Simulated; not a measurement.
YN (rock salt, Fm-3m) under volume change, plane-wave PAW PBEsol, scaled uniformly.

```csv
V (Å³/atom),E − E(relaxed) (meV/atom),P (GPa),gap on the k-mesh (eV)
13.027,73.4,19.77,0.00
13.456,30.9,12.13,0.00
13.886,7.4,5.61,0.01
14.315,0.0,0.03,0.07
14.744,6.5,-4.73,0.13
15.174,24.8,-8.81,0.18
15.603,53.2,-12.29,0.22
```

### Question
What does a third-order Birch–Murnaghan fit give for V₀, B₀ and B′?

### Answer
V₀ = 14.32 Å³/atom, B₀ = 171 GPa, B′ = 4.2.

Symmetry was held in the PBEsol relaxation. The run is not spin-polarised. Spin–orbit coupling is left out wherever it is not named.

Potentials: the later of the program's two PAW sets.
